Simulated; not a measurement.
TiB2 (MoSi2 or CaC2 type, I4/mmm), PBEsol (plane waves, PAW), all energies at zero smearing, with the estimated change up to a 700 eV cutoff added, with one set of potentials and settings (totals compare only within such a set). Cell of 3 atoms (1 Ti, 2 B): -2778.884 eV.

```
element              reference phase  E (eV/atom)
-------  ---------------------------  -----------
Ti       P6/mmm, 3 atoms in the cell   -2473.9163
B         R-3m, 12 atoms in the cell    -152.6704
```

Formation energy per atom, worked out: (-2778.884 − 1×(-2473.9163) − 2×(-152.6704))/3 = 0.124 eV/atom (12 kJ per mol of atoms), at 0 K, without zero-point energy or fitted corrections.

The cell is a constructed one: a structure type filled with these elements; neither database checked (COD, Materials Project) lists it. It is not the phase usual at ambient conditions (space group No. 191). The PBEsol relaxation kept the symmetry of its start; of distortions, only those at the zone centre were tested. The run is not spin-polarised. The references are the lowest solids computed at this level, not always the standard phases.

Potentials: the earlier of the program's two PAW sets. The files were generated under PBE; for other functionals the program regenerates the frozen cores, and for LDA and PBEsol the local potential too.
